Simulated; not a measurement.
**Two states of SrMnO3**

```xyz
10
Lattice="0.0000 3.8375 3.8375 3.8375 0.0000 3.8375 3.8375 3.8375 0.0000" Properties=species:S:1:pos:R:3 pbc="T T T"
Mn    0.0000    0.0000    0.0000
Mn    3.8375    3.8375    3.8375
O     1.9188    3.8375    3.8375
O     5.7563    3.8375    3.8375
O     3.8375    1.9188    3.8375
O     3.8375    5.7563    3.8375
O     3.8375    3.8375    1.9188
O     3.8375    3.8375    5.7563
Sr    1.9188    1.9188    1.9188
Sr    5.7563    5.7563    5.7563
```

Method: LDA, with U_eff = 1.64 eV on Mn d (all-electron-ortho-atomic projectors); PAW, plane waves to 420 eV, 5×5×5 Γ-centred mesh, gaussian occupations (width 0.0988 eV), atoms fixed.

State A: Mn1 up, Mn2 up (collinear spin). State B: Mn1 down, Mn2 up (collinear spin).

Task: Compare the two self-consistent states.

Result: State B is lower by 23.1 meV an atom at zero smearing.

```csv
state,free energy (meV/atom),largest moment in a small sphere (μB),net moment (μB/cell),gap on mesh (eV),pressure (GPa),largest force (eV/Å)
A,22.7,2.48,6.19,metal,-12.3,0.00
B,0.0,2.37,0.00,0.52,-14.4,0.00
```

Origin: a known structure type with other elements, at an estimated volume, so it need not be a known compound. Caveats: atoms or cell far from equilibrium; another magnetic order, which this cell may not hold, can open a gap.

Of two timed runs behind this (inputs of 10 atoms), the shorter took 32 s of wall time and the longer 39 s, on 2 threads (processor not recorded). The program was a development build.
